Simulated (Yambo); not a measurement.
```
CELL_PARAMETERS angstrom
      3.32396    -5.72565    -0.00063
      3.32396     5.72565    -0.00063
     -2.32201     0.00000     7.13509
ATOMIC_POSITIONS crystal
  Si 0.45204 0.45204 0.33646
  Si 0.54796 0.54796 0.66354
  Br 0.74456 0.74456 0.25390
  Br 0.25544 0.25544 0.74610
  Br 0.42154 0.10346 0.23079
  Br 0.57846 0.89654 0.76921
  Br 0.89654 0.57846 0.76921
  Br 0.10346 0.42154 0.23079
```

Response from Yambo on norm-conserving PBEsol (Quantum ESPRESSO, 46 Ry, no spin-orbit coupling) bands: 4×4×2 mesh, 195 bands, 3 Ry local-field block, 0.2 eV broadening.

Give the static electronic dielectric constant without and with local fields along each axis.


```csv
field along,"ε(0), independent particles","ε(0), RPA with local fields",refractive index √ε
x,4.06,3.08,1.76
y,4.07,3.08,1.76
z,3.54,2.90,1.70
```
Electronic (clamped-ion) response only. PBEsol gaps are usually too small, which raises these values. Convergence of the RPA response with its 4×4×2 mesh was not tested. x, y and z are Cartesian axes of the cell as given.

Geometry relaxed with PBE+D3(BJ).
